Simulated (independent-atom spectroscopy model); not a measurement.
**Electron backscattering and penetration of GeBr₂**

Material: GeBr₂, density 3.642 g/cm³ (from a DFT-relaxed cell). Monte Carlo simulation with 6000 electron tracks, free-atom Dirac elastic cross sections and the Joy-Luo stopping power; no straggling, secondaries or channelling.

Beam tilt 30° from the normal.

| beam (keV) | backscatter coefficient | mean exit energy / beam energy | depth holding 99 % of tracks (nm) | median deposition depth (nm) | radius holding 90 % of exits (nm) |
| --- | --- | --- | --- | --- | --- |
| 2 | 0.38 | 0.70 | 73 | 20 | 38 |
| 3 | 0.36 | 0.71 | 130 | 36 | 69 |
| 20 | 0.38 | 0.73 | 2500 | 750 | 1500 |

Run: 0.76 s of CPU time on 1 thread of Intel(R) Xeon(R) Processor @ 2.60GHz (shared host), peak memory 0.87 GiB.
